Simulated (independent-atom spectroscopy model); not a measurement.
Simulated: specular X-ray reflectivity by Parratt recursion with Névot-Croce roughness and Henke factors; no beam divergence or background; θ is the grazing angle of incidence, not 2θ. Photon energy 8047.8 eV (λ = 1.5406 Å).

**Question.** A film of C lies on MgO (density 3.58 g/cm³, roughness 0.3 nm). What thickness, density and surface roughness give this curve?

| θ (°) | log₁₀ R |
| --- | --- |
| 0.1 | 0.00 |
| 0.15 | 0.00 |
| 0.2 | 0.00 |
| 0.25 | -0.06 |
| 0.3 | -0.75 |
| 0.35 | -1.84 |
| 0.4 | -2.46 |
| 0.45 | -1.94 |
| 0.5 | -2.27 |
| 0.55 | -3.63 |
| 0.6 | -3.01 |
| 0.65 | -2.71 |
| 0.7 | -3.03 |
| 0.75 | -4.49 |
| 0.8 | -3.58 |
| 0.85 | -3.27 |
| 0.9 | -3.56 |
| 0.95 | -4.95 |
| 1 | -4.11 |
| 1.05 | -3.73 |
| 1.1 | -3.97 |
| 1.15 | -5.18 |
| 1.2 | -4.61 |
| 1.25 | -4.15 |
| 1.3 | -4.32 |
| 1.35 | -5.31 |
| 1.4 | -5.11 |
| 1.45 | -4.54 |
| 1.5 | -4.64 |
| 1.55 | -5.43 |
| 1.6 | -5.60 |
| 1.65 | -4.91 |
| 1.7 | -4.94 |
| 1.75 | -5.56 |
| 1.8 | -6.04 |
| 1.85 | -5.27 |
| 1.9 | -5.23 |
| 1.95 | -5.71 |
| 2 | -6.33 |
| 2.05 | -5.62 |
| 2.1 | -5.51 |
| 2.15 | -5.88 |
| 2.2 | -6.47 |
| 2.25 | -5.96 |
| 2.3 | -5.80 |
| 2.35 | -6.06 |
| 2.4 | -6.57 |
| 2.45 | -6.27 |
| 2.5 | -6.08 |
| 2.55 | -6.26 |

**Answer.** The curve was made with thickness 21.2 nm, density 2.14 g/cm³ and roughness 0.58 nm. In a fit the fringe spacing fixes the thickness, the fringe contrast the density (the film is lighter than the substrate, whose critical angle can dominate), and the decay at high angle the roughness. Three successive clear minima on this grid, from 2° to 2.4°, give λ/(2Δsin θ) ≈ 22 nm without a refraction correction.
